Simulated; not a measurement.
The relaxed structure here is a generated cell of Pt: the first start was made by placing the elements on the sites of a structure type, and the end was not matched to a known phase here, so it may be hypothetical. Known forms of Pt include space group No. 225.

The end point of a relaxation of Pt. Method: r2SCAN (plane waves to 500 eV, PAW, scalar-relativistic).

```
CELL_PARAMETERS angstrom
     -1.68838     1.68838     1.35690
      1.68838    -1.68838     1.35690
      1.68838     1.68838    -1.35690
ATOMIC_POSITIONS crystal
  Pt 0.50000 0.50000 0.00000
```

Question: Find the space group and the Wyckoff positions (tolerance 0.01 Å).

Answer: Space group I4/mmm (No. 139); a = b = 3.3768 Å, c = 2.7138 Å, α = β = γ = 90.00°

```csv
atom,site,symmetry,x,y,z
Pt,2b,4/mmm,0.0000,0.0000,0.5000
```

This is the AFLOW prototype A_tI2_139_a (A_a).

Question: Give the shortest distances between elements (the closest pairs, up to four, under 3.6 Å).

Answer: Pt–Pt 2.71 Å.

```json
{
  "volume_per_atom": "15.47 Å³",
  "band_gap": "no gap (metallic)",
  "Density of states at the Fermi level": "about 1.0 states/eV/atom (0.05 eV Fermi–Dirac broadening, 22×22×22 k-mesh)"
}
```

No spin polarisation in the result.

The run could not lose the symmetry of its start, so the end can be a saddle point.

It was reached from a disturbed copy of a P6₃/mmc (No. 194) cell (hcp (Mg type)), against which it lies -0.07 eV/atom.
